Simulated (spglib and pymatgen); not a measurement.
```
BaGaSnH
1.0
    4.60934     0.00000     0.00000
   -2.30467     3.99181     0.00000
    0.00000     0.00000     5.39808
Ba Ga Sn H
1 1 1 1
Direct
  0.33333   0.66667   0.99985
  0.00000   0.00000   0.41329
  0.66667   0.33333   0.54075
  0.00000   0.00000   0.08981
```

Problem. Reduce this cell to its standard setting and name the space group.

Solution. Trigonal, point group 3m, Pearson symbol hP4; the primitive cell holds 4 atoms. Sites, in one of the equivalent choices of origin:

Space group P3m1 (No. 156); a = b = 4.6093 Å, c = 5.3981 Å, α = β = 90.00°, γ = 120.00°

| atom | site | symmetry | x | y | z |
|---|---|---|---|---|---|
| Ba | 1b | 3m. | 0.3333 | 0.6667 | 0.9998 |
| Ga | 1a | 3m. | 0.0000 | 0.0000 | 0.4133 |
| Sn | 1c | 3m. | 0.6667 | 0.3333 | 0.5407 |
| H | 1a | 3m. | 0.0000 | 0.0000 | 0.0898 |

The structure is the DFT-relaxed one (GGA, GGA+U or r2SCAN) of Materials Project entry mp-1018094. (spglib and pymatgen; tolerance 0.01 Å.)
